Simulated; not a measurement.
## What DFT gives for CuF

```xyz
4
Lattice="1.8080 3.1315 0.0000 -1.8080 3.1315 0.0000 0.0000 0.0000 5.8294" Properties=species:S:1:pos:R:3 pbc="T T T"
F    -0.0002    2.0878    2.2268
F    -0.0002    4.1753    5.1415
Cu   -0.0002    2.0878    0.0000
Cu   -0.0002    4.1753    2.9147
```

Single point with r2SCAN, no spin polarisation. Cutoff 500 eV, PAW datasets, 8×8×5 Γ-centred k mesh, fermi-dirac filling (width 0.0116 eV).

- Charges: Bader charges in e: Cu +0.79, F -0.79. In the mean Cu gives up most and F takes most.
- Electronic structure: It is a metal on this mesh, though the bands barely overlap, with about 11 states/eV a cell as the mean within 0.25 eV of the Fermi level, mostly Cu d (92 %).
- Formation energy: -0.83 eV an atom against the elements' usual phases (free molecules for gases, crystals otherwise, with no correction for O₂ or N₂), so it is bound against them; other compounds may still compete. Relaxing would lower it.
- Contacts: F–Cu at 2.20 Å: least valence density 0.30 e/Å³ and ELF 0.07 there. These are pseudo-fields; inside the PAW spheres they differ from the all-electron ones.
- Forces: Nearly at rest: the largest force is 0.036 eV/Å.
- Stress: The pressure is -8.9 GPa (compression positive), so with the atoms held at these fractions the cell would first shrink.

Origin: a known structure type with other elements, at an estimated volume, so it need not be a known compound. Caveats: many states at the Fermi level without spin polarisation, so a magnetic state may lie lower.

Time and hardware: the run behind this (4 atoms in its input) took 54 s (wall time) on one thread (processor not recorded). The program was a development build.
